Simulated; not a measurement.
# RaTe (zincblende structure)

Level of theory: DFT, PBE, scalar-relativistic, no spin polarisation; plane waves to 600 eV with PAW datasets, 6×6×6 k-mesh, Gaussian smearing of 0.05 eV. The datasets are the program's generated set soft_2.

```
Ra Te
1.0
     0.00000    4.02023    4.02023
     4.02023    0.00000    4.02023
     4.02023    4.02023    0.00000
Ra Te
1 1
Direct
  0.00000 0.00000 0.00000
  0.25000 0.25000 0.25000
```

This is a trial structure: the heavier alkaline earths' oxides and chalcogenides take the rock-salt structure.

The run above is the reference. The same cell was run again with other input settings; several of them aren't fit for production, so the rows show the settings' effect and aren't properties of the material.

| keys changed | outcome | ΔE (meV/atom) | P (GPa) | gap on the mesh (eV) | cell moment (μB) | largest force component (eV/Å) | SCF iterations | rough core-seconds | new warnings |
| --- | --- | --- | --- | --- | --- | --- | --- | --- | --- |
| none (reference) | converged | 0.0 | 0.0 | 2.09 | – | 0.000 | – | – | – |
| scf.lower_state_search: "standard"; scf.algorithm: "density_mixing"; scf.convergence.dr2_threshold: 1e-11 | converged | 0.0 | 0.0 | 2.09 | – | 0.000 | 10 | 10 | – |
| scf.occupations.width: 0.05 → null; scf.occupations.method: "gaussian" → "tetrahedron_uncorrected" | converged | 0.0 | 0.0 | 2.09 | – | 0.000 | 7 | 8 | band table not solved further |

These changes also left energy (to 0.1 meV/atom), pressure, gap, moment and forces as in the reference: scf.mixing.algorithm: "anderson"; scf.mixing.beta: 0.9; scf.mixing.ndim: 16; scf.algorithm: "density_mixing" | scf.occupations.width: 0.05 → 0.15 | scf.occupations.width: 0.05 → 0.01.

ΔE is the energy with the smearing extrapolated to zero. It is left out where the change alters the Hamiltonian or the spin treatment. The varied runs start from atomic densities (corrected by the program's trained start where that serves), with the default search for lower states unless a row changes it.

Problem. What happens with these changes: scf.mixing.preconditioner: "kerker_dos"; kpoints.mp_grid.grid: [6, 6, 6] → [2, 2, 2]; hamiltonian.pseudopotentials: {"kind": "nc", "accuracy": "standard"}?

Solution. outcome converged, P (GPa) 0.2, gap on the mesh (eV) 2.08, largest force component (eV/Å) 0.000, SCF iterations 8, rough core-seconds 1.9, new warnings cutoff below recommended.

Problem. What happens with these changes: hamiltonian.pseudopotentials: {"kind": "nc", "accuracy": "standard"}; scf.algorithm: "direct_min"?

Solution. outcome converged, P (GPa) -0.1, gap on the mesh (eV) 2.09, largest force component (eV/Å) 0.000, SCF iterations 8, rough core-seconds 25, new warnings cutoff below recommended.

Other pseudopotential files need their own cutoff; where it is too low, pressure and moments show the cutoff and not the files.

2 further runs (cut off, refused for memory, with changed atoms or starts, or in doubt) are left out.

Of the reference: Semilocal functionals underestimate band gaps, commonly by a third or more. No spin–orbit coupling, a notable omission for heavy elements.

Hardware for the timed runs behind this: 2 threads of Arm Neoverse V1. The hosts were shared, and the program was a development build.
